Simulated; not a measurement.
The relaxed structure here is a generated cell of TiOs: the first start was made by a random draw of sites in a space group, and the end was not matched to a known phase here, so it may be hypothetical.

A relaxed structure of TiOs. Space group P3m1 (No. 156). Level of theory: PBEsol (plane waves to 420 eV, PAW, scalar-relativistic).

```cif
data_Os2Ti2
_chemical_formula_sum 'Os2 Ti2'
_space_group_name_H-M_alt 'P3m1'
_space_group_IT_number 156
_space_group_name_Hall 'P 3 -2"'
_cell_length_a 3.96851
_cell_length_b 3.96851
_cell_length_c 5.07461
_cell_angle_alpha 90.000
_cell_angle_beta 90.000
_cell_angle_gamma 120.000
loop_
_atom_site_label
_atom_site_type_symbol
_atom_site_symmetry_multiplicity
_atom_site_Wyckoff_symbol
_atom_site_fract_x
_atom_site_fract_y
_atom_site_fract_z
_atom_site_occupancy
Os1 Os 1 b 0.33333 0.66667 0.25736 1
Os2 Os 1 a 0.00000 0.00000 0.48675 1
Ti1 Ti 1 b 0.33333 0.66667 0.74992 1
Ti2 Ti 1 c 0.66667 0.33333 0.05195 1
```

```yaml
volume_per_atom: 17.30 Å³
band_gap: zero (metallic)
Density of states at the Fermi level: about 1.0 states/eV/atom (0.05 eV Fermi–Dirac broadening, 14×14×9 k-mesh)
shortest_distances: Os–Ti 2.50 Å; Os–Os 2.57 Å; Ti–Ti 2.76 Å
k-mesh: 14×14×9
```

Band energies at high-symmetry points (eV from the Fermi level; labels of this space group; no spin-orbit coupling), from −5 eV up to 1.4 eV:

| point | energies |
|---|---|
| Γ | -4.38 -4.38 -4.03 -3.98 -3.98 -2.79 -1.80 -1.07 -1.07 -0.77 -0.77 0.97 0.97 |
| M | -4.76 -4.22 -3.69 -3.66 -3.46 -2.38 -1.77 -1.45 -0.59 -0.21 0.06 0.30 0.60 0.95 |
| K | -4.79 -4.52 -4.37 -3.99 -3.89 -3.51 -2.20 -1.16 -0.87 -0.37 -0.10 -0.10 0.47 0.61 1.25 |
| A | -4.44 -4.05 -4.05 -3.87 -3.87 -3.07 -1.70 -1.70 -1.61 -1.26 -1.26 1.22 |
| L | -4.85 -4.47 -3.67 -3.52 -3.10 -2.40 -2.22 -2.22 -1.72 -1.13 -0.90 -0.25 -0.20 0.93 0.99 1.15 |
| H | -4.18 -4.04 -4.00 -3.30 -3.04 -3.03 -2.49 -1.88 -1.74 -0.88 -0.80 -0.49 -0.29 0.24 0.51 1.38 |

No spin polarisation in the result.

The run could not lose the symmetry of its start, so the end can be a saddle point.
